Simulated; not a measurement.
Computed properties of V$_{3}$Pt

```
V Pt
1.0
     3.91800    0.00000    0.00000
     0.00000    3.91800    0.00000
     0.00000    0.00000    3.91800
V Pt
3 1
Direct
  0.00000 0.50000 0.50000
  0.50000 0.00000 0.50000
  0.50000 0.50000 0.00000
  0.00000 0.00000 0.00000
```

Atom numbers follow the list: V1, V2, V3, Pt4.


No spin–orbit coupling, which matters for the heavy atoms here.

All numbers are computed: DFT, PBE, all-electron LAPW, scalar-relativistic; DFT, PBE, PAW with the program's default frozen-core files, scalar-relativistic.

For LAPW: a Γ-centred 9×9×9 k mesh, Fermi–Dirac smearing of 0.05 eV, basis error target 1 meV/atom, spin-polarised from start moments V1 1.5, V2 1.5, V3 1.5 μB (the moments died away, and the run ended non-magnetic). PAW takes a cutoff of 420 eV at this cell. The runs share mesh, smearing and spin set-up. Values come from LAPW unless marked.

```
Pressure at this cell                                                                                                  : -122.9 kbar
Band gap                                                                                                               : none: bands cross the Fermi level, a metal
Density of states at the Fermi level (0.2 eV bin)                                                                      : 6.77 states/eV per cell
Löwdin charges (with 0.67 e of the cell spilling out of the atomic basis, so their sizes and signs hang on that basis) : V1 0.20, Pt4 0.08 e
Bader charges (from the PAW run)                                                                                       : V1 +0.65, Pt4 -1.94 e
Volume per atom                                                                                                        : 15.04 Å³
```

Of two timed runs behind this (inputs of 4 atoms), the shorter needed 42 s of wall time and the longer 2.2 min, on one thread (processor not recorded). The program was a development build.
